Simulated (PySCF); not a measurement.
# Data sheet of C4H10S (SMILES CC(C)(C)S)

**Molecular properties.** Highest occupied level: -6.46 eV (B3LYP/def2-TZVP, PySCF) [1]. Highest occupied level: -8.06 eV (CAM-B3LYP/def2-TZVP, PySCF) [1]. Highest occupied level: -5.45 eV (PBE/def2-TZVP, PySCF) [1]. Orbital gap: 6.57 eV (B3LYP/def2-TZVP, PySCF) [1]. Orbital gap: 9.38 eV (CAM-B3LYP/def2-TZVP, PySCF) [1]. Orbital gap: 4.91 eV (PBE/def2-TZVP, PySCF) [1].

[1] gas phase, geometry PBE0-D3(BJ)/def2-SVP.

Levels differ between rows, so values are not all on one footing.
